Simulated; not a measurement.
## CuAs, a known structure type with other elements, at an estimated volume

```
Cu As
1.0
     0.00000    2.72092    2.72092
     2.72092    0.00000    2.72092
     2.72092    2.72092    0.00000
Cu As
1 1
Direct
  0.00000 0.00000 0.00000
  0.25000 0.25000 0.25000
```

The numbers come from plane-wave PAW DFT: PBE, with U_eff = 6.78 eV on Cu d (all-electron-ortho-atomic projectors), collinear spin, 420 eV, 8×8×8 Γ-centred k points, fermi-dirac occupations (width 0.0486 eV). Nothing was relaxed.

The state carries no moments; the state need not be the lowest.

Stress: The pressure is 2.0 GPa (compression positive), so with the atoms held at these fractions the cell would first expand.
Forces: The forces vanish by the symmetry of the sites.
Charges: Bader charges in e: Cu +0.02, As -0.02. In the mean Cu gives up most and As takes most.
Electronic structure: It is a metal, with about 1.3 states/eV a cell as the mean within 0.25 eV of the Fermi level, mostly As p (84 %).

Origin: a known structure type with other elements, at an estimated volume, so it need not be a known compound.

The run behind this (2 atoms in its input) needed 29 s (wall time) on one thread (processor not recorded). The program was a development build.
